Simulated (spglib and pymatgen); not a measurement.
Film: K4Br2O, I4/mmm (No. 139), a = b = 5.1425 Å, c = 16.4995 Å, α = β = γ = 90.00°.

Substrate: ZnO, P6₃mc (No. 186), a = b = 3.2373 Å, c = 5.2221 Å, α = β = 90.00°, γ = 120.00°; face (110).

**Question.** How well do low-index faces of K4Br2O match ZnO (110)? Give a small common cell within about 3 % in length and 1 % in angle.

**Answer.** This is not unique; one that fits is lattice matching after Zur and McGill, cells up to 250 Å², about 3 % in length and 1 % in angle, strain as put on the film; geometry alone, chemistry at the interface ignored.

```tsv
film face	film meshes	substrate meshes	area (Å²)	side 1 (Å)	side 2 (Å)	angle (°)	strain 1 (%)	strain 2 (%)
(001)	none	–	–	–	–	–	–	–
(100)	1	3	87.8	5.22	16.82	90.0	+1.5	+2.0
(110)	none	–	–	–	–	–	–	–
(101)	2	3	87.8	5.22	16.82	90.0	+1.5	-2.7
```

ZnO: The structure is the DFT-relaxed one (GGA, GGA+U or r2SCAN) of Materials Project entry mp-2133.

Structure: Materials Project mp-28627, relaxed with DFT. By spglib and pymatgen, symprec 0.01 Å.
